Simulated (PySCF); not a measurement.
A molecule has these computed properties:

| Property | Value |
|---|---|
| dipole moment (PBE/def2-TZVPD, PySCF; gas phase, geometry B3LYP-D3(BJ)/def2-TZVP) | 7.02 D |
| mean static polarisability (HF/def2-TZVPD, PySCF; gas phase, geometry B3LYP-D3(BJ)/def2-TZVP) | 59.8 bohr³ |
| dipole moment (r2SCAN/def2-TZVPD, PySCF; gas phase, geometry B3LYP-D3(BJ)/def2-TZVP) | 7.27 D |
| mean static polarisability (r2SCAN/def2-TZVPD, PySCF; gas phase, geometry B3LYP-D3(BJ)/def2-TZVP) | 69.7 bohr³ |
| orbital gap (HF/def2-TZVPD, PySCF; gas phase, geometry B3LYP-D3(BJ)/def2-TZVP) | 10.12 eV |
| highest occupied level (r2SCAN/def2-TZVPD, PySCF; gas phase, geometry B3LYP-D3(BJ)/def2-TZVP) | -6.56 eV |
| dipole moment (HF/def2-TZVPD, PySCF; gas phase, geometry B3LYP-D3(BJ)/def2-TZVP) | 7.90 D |
| orbital gap (r2SCAN/def2-TZVPD, PySCF; gas phase, geometry B3LYP-D3(BJ)/def2-TZVP) | 4.77 eV |
| highest occupied level (PBE/def2-TZVPD, PySCF; gas phase, geometry B3LYP-D3(BJ)/def2-TZVP) | -6.29 eV |

Task: To which candidate do these values belong?
A) BaF (SMILES [F][Ba], multiplicity 2)
B) BaCl2 (SMILES [Cl][Ba][Cl])
C) BaCl+ (SMILES [Cl][Ba+])
D) CH2Cl+ (SMILES [CH2+]Cl)

Result: B, BaCl2 (SMILES [Cl][Ba][Cl]). The others differ: BaCl+ (SMILES [Cl][Ba+]) has mean static polarisability 39.5 bohr³ (r2SCAN/def2-TZVPD, PySCF; gas phase, geometry B3LYP-D3(BJ)/def2-TZVPD) and highest occupied level -11.07 eV (PBE/def2-TZVPD, PySCF; gas phase, geometry B3LYP-D3(BJ)/def2-TZVPD); CH2Cl+ (SMILES [CH2+]Cl) has mean static polarisability 21.0 bohr³ (HF/def2-TZVPD, PySCF; gas phase, geometry PBE-D3(BJ)/def2-TZVP) and highest occupied level -15.38 eV (PBE/def2-TZVPD, PySCF); BaF (SMILES [F][Ba], multiplicity 2) has mean static polarisability 262 bohr³ (r2SCAN/def2-TZVPD, PySCF; gas phase, geometry B3LYP-D3(BJ)/def2-TZVPD) and dipole moment 3.16 D (r2SCAN/def2-TZVPD, PySCF; gas phase, geometry B3LYP-D3(BJ)/def2-TZVPD).
